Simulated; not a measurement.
Relaxed-ion elastic tensor of ZnS (NiAs type, P6_3/mmc) in GPa (Voigt order), plane-wave PAW PBEsol; density 5.06 g/cm³, 16.00 Å³ per atom.

```
 142  85.0  63.6   0.0   0.0   0.0
85.0   142  63.6   0.0   0.0   0.0
63.6  63.6   182   0.0   0.0   0.0
 0.0   0.0   0.0   1.9   0.0   0.0
 0.0   0.0   0.0   0.0   1.9   0.0
 0.0   0.0   0.0   0.0   0.0  28.3
```

**Question.** Is the crystal mechanically stable?

**Answer.** On the edge, within the error: the smallest eigenvalue of C is 1.9 GPa.

**Question.** Work out the Voigt and Reuss bounds. Is their mean of use?

**Answer.** K_V = 98.9, K_R = 98.6; G_V = 23.3, G_R = 4.3 GPa. The bounds lie so far apart that a Hill average or a Debye temperature from it would say little.

The start of the workflow was typed in or built on a structure type; neither database checked (COD, Materials Project) lists it. It is not the phase usual at ambient conditions (space group No. 186, 216). The PBEsol relaxation kept the symmetry of its start; phonons on a q-mesh show weakly imaginary modes.

Potentials: the earlier of the program's two PAW sets. The files were generated under PBE; for other functionals the program regenerates the frozen cores, and for LDA and PBEsol the local potential too.
